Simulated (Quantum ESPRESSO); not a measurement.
Field gradients of N$_{2}$ from PBE PAW (JTH datasets; density from pw.x of a modified build of Quantum ESPRESSO, gradients reconstructed from it by a script), 25 Ha, k-mesh 4×4×4 through Γ:

```yaml
crystal:
  lattice:
    - [5.81510, 0.00000, 0.00000]
    - [0.00000, 5.81510, 0.00000]
    - [0.00000, 0.00000, 5.81510]
  atoms:
    - { symbol: N, position: [0.06390, 0.06390, 0.06390] }
    - { symbol: N, position: [0.43610, 0.93610, 0.56390] }
    - { symbol: N, position: [0.56390, 0.43610, 0.93610] }
    - { symbol: N, position: [0.93610, 0.56390, 0.43610] }
    - { symbol: N, position: [0.95414, 0.95414, 0.95414] }
    - { symbol: N, position: [0.54586, 0.04586, 0.45414] }
    - { symbol: N, position: [0.45414, 0.54586, 0.04586] }
    - { symbol: N, position: [0.04586, 0.45414, 0.54586] }
```
The geometry is a computed Materials Project entry, not a measured one. It is N2 in P2₁3; whether this form has been observed was not checked. Stability against distortions was not tested. Forces on the atoms reach 0.30 eV/Å at this level.

Vzz is the sum of three terms, each taken along its main axis: the smooth valence density, the ions (nucleus and frozen core) with the augmentation charges of all other spheres, and the all-electron minus smooth density in the atom's own sphere. The split hangs on the datasets.  Cores are frozen. Against all-electron runs on small test molecules, this scheme's |Vzz| missed by under 1 % on N.

| site | smooth valence density | ions and other spheres | own sphere | Vzz (a.u.) |
|---|---|---|---|---|
| N1 (atoms 1, 2, 3, 4) | -1.490 | 1.054 | [?] | [?] |
| N2 (atoms 5, 6, 7, 8) | -1.489 | 1.052 | [?] | [?] |

Question: Some entries are withheld; supply them.

Answer: 
- N1 (atoms 1, 2, 3, 4), own sphere: -0.757
- N1 (atoms 1, 2, 3, 4), Vzz (a.u.): -1.193
- N2 (atoms 5, 6, 7, 8), own sphere: -0.758
- N2 (atoms 5, 6, 7, 8), Vzz (a.u.): -1.195
